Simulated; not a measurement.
TePd in space group Cmcm (No. 63; Te on 4c, Pd on 4c), PBEsol (plane waves, PAW), all energies at zero smearing, with the estimated change up to a 700 eV cutoff added, with one set of potentials and settings (totals compare only within such a set). Cell of 4 atoms (2 Te, 2 Pd): -27617.761 eV.

| element | reference phase | E (eV/atom) |
|---|---|---|
| Te | P3_121, 3 atoms in the cell | -6901.6024 |
| Pd | Fm-3m, 1 atoms in the cell | -6906.7071 |

Formation energy per atom, worked out: (-27617.761 − 2×(-6901.6024) − 2×(-6906.7071))/4 = -0.286 eV/atom (-28 kJ per mol of atoms), at 0 K, without zero-point energy or fitted corrections.

The start of the workflow was typed in or built on a structure type; neither database checked (COD, Materials Project) lists it. COD files the formula under space group No. 194, so this cell is another polymorph or a model. Its standing as an ambient phase is unchecked. The PBEsol relaxation kept the symmetry of its start; whether a distortion lowers the energy is not shown. No spin polarisation was allowed. The references are the lowest solids computed at this level, not always the standard phases. Spin–orbit coupling is left out wherever it is not named.

Potentials: the earlier of the program's two PAW sets. The files were generated under PBE; for other functionals the program regenerates the frozen cores, and for LDA and PBEsol the local potential too.
